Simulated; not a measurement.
Total density of states per atom from PBEsol (plane waves, PAW), in 0.25 eV bins, energy from the valence-band maximum:

```
E (eV) | states/eV/atom
    -7.85 |  0.00
    -7.60 |  0.00
    -7.35 |  0.00
    -7.10 |  0.00
    -6.85 |  0.00
    -6.60 |  0.00
    -6.35 |  0.00
    -6.10 |  0.03
    -5.85 | #### 1.01
    -5.60 | ###### 1.55
    -5.35 | ### 0.70
    -5.10 | # 0.30
    -4.85 | ## 0.56
    -4.60 | #### 1.05
    -4.35 | ##### 1.27
    -4.10 | ########### 2.67
    -3.85 | ############ 2.85
    -3.60 |  0.00
    -3.35 |  0.00
    -3.10 |  0.00
    -2.85 |  0.00
    -2.60 |  0.00
    -2.35 | ######## 1.87
    -2.10 | ############################## 7.19
    -1.85 | ############ 2.84
    -1.60 | ######### 2.19
    -1.35 | ####### 1.69
    -1.10 | ######## 1.91
    -0.85 | ##### 1.21
    -0.60 | ### 0.65
    -0.35 | # 0.35
    -0.10 |  0.10
     0.15 |  0.00
     0.40 |  0.00
     0.65 |  0.00
     0.90 |  0.00
     1.15 |  0.00
     1.40 |  0.00
     1.65 |  0.01
     1.90 |  0.02
     2.15 |  0.05
     2.40 | # 0.26
     2.65 | ### 0.69
     2.90 | #### 0.89
     3.15 | #### 1.01
     3.40 | ## 0.58
     3.65 | ## 0.36
     3.90 | # 0.20
     4.15 | #### 0.88
     4.40 | ##### 1.18
     4.65 | ### 0.63
     4.90 | ### 0.81
     5.15 | ## 0.54
```

Question: Pick the material that matches.
A. Cu2Se, F-43m (Cu on 4c, Cu on 4b, Se on 4a)
B. Fe4N, Pm-3m (Fe on 3c, Fe on 1a, N on 1b)
C. CuF2, rutile
D. CuI, wurtzite

Answer: D, CuI, wurtzite. Top 1 eV of the valence band: Cu 3d 58 %, I 5p 38 %. Bottom 1 eV of the conduction band: Cu 4s 62 %, I 5s 17 %, I 5p 14 %, outside the projected shells 6 %. Projections are on Löwdin-orthogonalised atomic valence shells; empty p or d shells of many metals are not among them.

Space group P6_3mc (wurtzite). The first step of the workflow began from a Materials Project structure, measured or hypothetical; the Crystallography Open Database files this formula in space group No. 186, but the cells were not matched. It is not the phase usual at ambient conditions (space group No. 216). Symmetry was held in the PBEsol relaxation; its stability against distortions is not shown here. The run is not spin-polarised. Scalar-relativistic: spin–orbit coupling is off unless named, which matters more the heavier the elements.

Potentials: the later of the program's two PAW sets.
